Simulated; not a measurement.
Starting cell, CsPbF$_{3}$ (cubic perovskite):

```xyz
5
Lattice="4.8334 0.0000 0.0000 0.0000 4.8334 0.0000 0.0000 0.0000 4.8334" Properties=species:S:1:pos:R:3 pbc="T T T"
Cs     2.4167     2.4167     2.4167
Pb     0.0000     0.0000     0.0000
F      0.0000     2.4167     0.0000
F      2.4167     0.0000     0.0000
F      0.0000     0.0000     2.4167
```

In this cell atom 1 (Cs, nearest neighbour F at 3.418 Å; its periodic images, 4.8 Å or more away, move with it) is moved by s along Cartesian x, unit vector (1.000, 0.000, 0.000); all other atoms and the cell stay fixed.

Method: r2SCAN (plane waves to 500 eV, PAW, scalar-relativistic). k mesh 6×6×6 (Γ-centred), Fermi-Dirac smearing 0.05 eV. Energies are smeared free energies. CsPbF3 was relaxed with its symmetry unable to fall. Spin-orbit coupling is left out, though Pb is heavy. The zero of ΔE is the undisplaced structure.

Successive frames, forces in eV/Å:

```
frame        ΔE (eV/cell)                F on Cs1               F on Pb2                 F on F3                F on F4                 F on F5
-----------  ------------  ----------------------  ---------------------  ----------------------  ---------------------  ----------------------
s = 0.000 Å         0.000   (0.000, 0.000, 0.000)  (0.000, 0.000, 0.000)   (0.000, 0.000, 0.000)  (0.000, 0.000, 0.000)   (0.000, 0.000, 0.000)
s = 0.206 Å         0.014  (-0.136, 0.000, 0.000)  (0.186, 0.000, 0.000)  (-0.029, 0.000, 0.000)  (0.009, 0.000, 0.000)  (-0.029, 0.000, 0.000)
s = 0.412 Å         0.059  (-0.314, 0.000, 0.000)  (0.362, 0.000, 0.000)  (-0.033, 0.000, 0.000)  (0.019, 0.000, 0.000)  (-0.033, 0.000, 0.000)
```

Question: What are the energy and the forces in the next frame, s = 0.618 Å?

Answer: ΔE (eV/cell) = 0.148.

```
atom      Fx     Fy     Fz
----  ------  -----  -----
Cs1   -0.564  0.000  0.000
Pb2    0.516  0.000  0.000
F3     0.010  0.000  0.000
F4     0.028  0.000  0.000
F5     0.010  0.000  0.000
```

(For displaced atoms, the force is minus the slope of the energy, and its curvature is a force constant, which sets phonon frequencies.)
